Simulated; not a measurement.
Is this Ge₂Sb stable against decomposition?

Level of theory: DFT PBE, scalar-relativistic, plane waves, PAW. Settings: cutoff 420 eV, Γ-centred meshes spaced at most about 0.3 Å⁻¹, and about 0.25 Å⁻¹ or finer for metals (2π included), Gaussian smearing. No spin polarisation.

The zero of energy is the elements' standard structures at the same level; no fitted shifts are applied.

These are static total energies at zero pressure. These runs have no spin–orbit coupling, which can matter for Sb.

The competitors are the elements and 1 reference phase of this chemical system (from databases or known types: GeSb), relaxed at the same level; other known phases may be missing.

The candidate was reached from: Hg2Rh type (P4/mmm).

```cif
data_structure
_symmetry_space_group_name_H-M 'P4/mmm'
_symmetry_Int_Tables_number 123
_cell_length_a 3.9541
_cell_length_b 3.9541
_cell_length_c 4.7193
_cell_angle_alpha 90.000
_cell_angle_beta 90.000
_cell_angle_gamma 90.000
_cell_volume 73.79
loop_
_atom_site_label
_atom_site_type_symbol
_atom_site_symmetry_multiplicity
_atom_site_Wyckoff_symbol
_atom_site_fract_x
_atom_site_fract_y
_atom_site_fract_z
_atom_site_occupancy
Ge1 Ge 2 e 0.00000 0.50000 0.50000 1
Sb1 Sb 1 a 0.00000 0.00000 0.00000 1
```

Q: Is it stable, and against what?

A: Not stable. Its formation energy is 0.296 eV/atom. The lowest competing mixture at this composition is this:

| phase | space group | source | share of atoms | ΔE_f (eV/atom) |
| --- | --- | --- | --- | --- |
| Ge | - | element | 0.6667 | -0.0031 |
| Sb | - | element | 0.3333 | -0.0015 |

The lowest database cells of Ge (-0.0031) and Sb (-0.0015) lie slightly below the reference, hence the non-zero entries.

The mixture lies at -0.003 eV/atom, and the candidate lies 0.30 eV/atom above it. The candidate matches no cell in the subsets of the Crystallography Open Database and the Materials Project at hand. A phase this far over the hull is unlikely to be made. Shaken at random and relaxed again it fell by 16 meV/atom, so it probably isn't a firm minimum.
